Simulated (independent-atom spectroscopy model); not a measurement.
## LuPO₄: X-ray fluorescence

Material: LuPO₄, density 6.484 g/cm³ (from a cell in the Crystallography Open Database). Calculated with the Sherman equation for a thick sample under monochromatic light: primary fluorescence only, ideal detector. Only a fixed set of main lines is modelled (Kα, Kβ; from Sc Lℓ, Lη, Lα, Lβ1-4,6,15, Lγ1-3; from Gd Mα and Mβ, which are rough), and Siegbahn partners within 80 eV are merged at their weighted mean. Lines under 1 keV or 0.3 % are left out.

Input settings:

```yaml
task: "xrf"
elements: ["Lu", "P", "O"]
counts: [1, 1, 4]
density: 6.484   # g/cm^3
photon_energy: 17.479   # keV
incidence_angle: 45   # deg
take_off_angle: 45   # deg
```

Conditions: 17.479 keV photons, incidence 45°, take-off 45° from the surface.

```
energy (keV)  assignment  relative intensity  depth (μm)
       1.582    Lu Mα1,2                 2.5        0.86
       1.633       Lu Mβ                0.40        0.45
       6.753       Lu Lℓ                 3.6         4.9
       7.650    Lu Lα1,2               100.0         6.1
       7.857       Lu Lη                 1.8         6.4
       8.607      Lu Lβ4                13.6         7.5
       8.709      Lu Lβ1                78.3         7.6
       8.738      Lu Lβ6                 1.3         7.6
       8.847      Lu Lβ3                18.6         7.8
       9.048   Lu Lβ2,15                22.7         8.1
      10.144      Lu Lγ1                10.1         5.5
      10.490    Lu Lγ2,3                 4.9         4.7
```

The depth is the 1/e sampling depth of each line in this geometry.

No peak is listed for P, O: its lines are not excited, lie outside the range or fall under the cut.
